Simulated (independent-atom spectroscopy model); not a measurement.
**Data sheet for LaSbTe from an independent-atom model**

Density 6.808 g/cm³ (from a DFT-relaxed cell); formula mass 388 g/mol; mass fractions La 35.8 %, Sb 31.4 %, Te 32.9 %.

**X-ray optical constants.** Calculated from Henke scattering factors for independent atoms, n = 1 − δ + iβ; rough below about 100 eV and near edges. The attenuation length counts photoabsorption alone, and no critical angle is given where β exceeds 0.3 δ.

```tsv
hν (eV)	δ	β	attenuation length (μm)	critical angle (°)
91.84	2.827e-02	5.031e-02	0.0214	–
392.4	2.567e-03	1.024e-03	0.246	–
2590	1.568e-04	2.867e-05	1.33	1.01
2984.3	1.173e-04	1.757e-05	1.88	0.877
4510.8	4.708e-05	1.016e-05	2.15	0.556
6930.3	2.351e-05	4.281e-06	3.33	0.393
8047.8	1.783e-05	2.495e-06	4.91	0.342
9110	1.402e-05	1.585e-06	6.83	0.303
9251.7	1.360e-05	1.498e-06	7.12	0.299
17800	3.648e-06	1.304e-07	42.5	0.155
```

The total electron density is 1.69 per Å³.

**Electron-excited X-ray lines.** Calculated thin-foil intensities (RBEB ionisation, xraylib yields and rates) for an ideal detector. Only a fixed set of main lines is modelled (Kα, Kβ; from Sc Lℓ, Lη, Lα, Lβ1-4,6,15, Lγ1-3; from Gd Mα and Mβ, which are rough), and Siegbahn partners within 80 eV are merged at their weighted mean. Lines under 0.5 % are left out.

Conditions: 200 keV beam, spectrum up to 20 keV.

```tsv
energy (keV)	assignment	relative intensity
3.188	Sb Lℓ	3.8
3.335	Te Lℓ	3.3
3.437	Sb Lη	1.2
3.604	Sb Lα1,2	100.0
3.606	Te Lη	1.1
3.768	Te Lα1,2	86.4
3.844	Sb Lβ1	43.7
3.915	Sb Lβ3,4	16.8
3.980	Sb Lβ6	0.78
4.029	Te Lβ1	39.0
4.101	Sb Lβ2,15	12.6
4.101	Te Lβ3,4	16.0
4.121	La Lℓ	3.4
4.173	Te Lβ6	0.68
4.302	Te Lβ2,15	11.5
4.349	Sb Lγ1	5.6
4.529	La Lη	1.1
4.572	Te Lγ1	5.3
4.600	Sb Lγ2,3	3.4
4.649	La Lα1,2	87.6
4.829	Te Lγ2,3	3.3
5.042	La Lβ1	38.9
5.062	La Lβ4	6.0
5.143	La Lβ3	9.1
5.212	La Lβ6	0.78
5.384	La Lβ2,15	14.3
5.792	La Lγ1	6.5
6.069	La Lγ2,3	3.5
```

**Electron mean free paths.** Computed with TPP-2M (inelastic) and free-atom Dirac partial waves (elastic, transport); the effective attenuation length for overlayers is L = λ(1 − 0.738 ω) with albedo ω = λ/(λ + λ_tr). The TPP-2M gap parameter is set to 0, which shortens the paths if the solid is an insulator. Both formulas are extrapolated above 2 keV.

TPP-2M valence count per formula unit: 20; free-electron plasmon energy 17.1 eV.

| energy (eV) | inelastic λ (nm) | elastic (nm) | transport (nm) | albedo | attenuation length (nm) |
| --- | --- | --- | --- | --- | --- |
| 100 | 0.524 | 0.414 | 1.22 | 0.301 | 0.408 |
| 200 | 0.706 | 0.492 | 1.59 | 0.307 | 0.546 |
| 281 | 0.859 | 0.550 | 1.83 | 0.319 | 0.657 |
| 300 | 0.894 | 0.562 | 1.88 | 0.322 | 0.682 |
| 700 | 1.59 | 0.818 | 3.63 | 0.305 | 1.23 |
| 1740 | 3.19 | 1.30 | 10.2 | 0.239 | 2.62 |
| 3000 | 4.93 | 1.75 | 20.6 | 0.193 | 4.22 |
| 8000 | 11.1 | 3.13 | 84.2 | 0.116 | 10.1 |
